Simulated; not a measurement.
With DFT-PBEsol with PAW potentials, NbIr in the L1₀ or tetragonal B2 structure (P4/mmm) relaxes to a = 2.840 Å, c = 3.857 Å. Ir has 12 nearest neighbours from 2.78 Å (cuboctahedral); Nb has 12 nearest neighbours from 2.78 Å (cuboctahedral). Against the elements it lies at -0.53 eV/atom, with no fitted shifts.

Electronic character: metallic (no gap). Gap from PBEsol with spin–orbit coupling: none (metallic).

The bulk modulus is 280 GPa. The relaxed-ion elastic constants in GPa are C11 = 464, C12 = 142, C13 = 216, C33 = 461, C44 = 148, C66 = 54.6. The elastic constants imply a Debye temperature near 368 K. The highest mode at Γ lies at 208 cm⁻¹.

The workflow started from an entry of the Crystallography Open Database (COD). Its standing as an ambient phase is unchecked. Symmetry was held in the PBEsol relaxation; of distortions, only those at the zone centre were tested. The run is not spin-polarised. As this level gives no gap, shear constants depend on the k-mesh and smearing (Fermi–Dirac, 0.1 eV here). As this level gives no gap, phonon frequencies hold no LO–TO term and depend on the k-mesh and smearing (Fermi–Dirac, 0.1 eV here). Axis ratios of metals converge slowly with the k-mesh, so a and c are less sure than the volume. The references are the lowest solids computed at this level, not always the standard phases. Scalar-relativistic: spin–orbit coupling is off unless named, which matters more the heavier the elements.

Potentials: the later of the program's two PAW sets.
